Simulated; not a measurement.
SrO₂ (MoSi2 or CaC2 type, space group No. 139), PBE in a plane-wave PAW code, all energies at zero smearing, with the estimated change up to a 700 eV cutoff added, with one set of potentials and settings (totals compare only within such a set). Cell of 3 atoms (1 Sr, 2 O): -4679.794 eV.

```csv
element,reference phase,E (eV/atom)
Sr,"C2/m, 3 atoms in the cell",-3544.2201
O,"C2/m, 4 atoms in the cell, spin-polarised",-565.0000
```

Formation energy per atom, worked out: (-4679.794 − 1×(-3544.2201) − 2×(-565.0000))/3 = -1.858 eV/atom (-179 kJ per mol of atoms), at 0 K, without zero-point energy or fitted corrections.

Space group I4/mmm (MoSi2 or CaC2 type). The first step of the workflow began from a Materials Project structure, measured or hypothetical; the Crystallography Open Database files this formula in space group No. 139, but the cells were not matched. Its standing as an ambient phase is unchecked. The PBE relaxation kept the symmetry of its start; whether a distortion lowers the energy is not shown. The references are the lowest solids computed at this level, not always the standard phases (solids in place of the gases).

Potentials: the later of the program's two PAW sets.
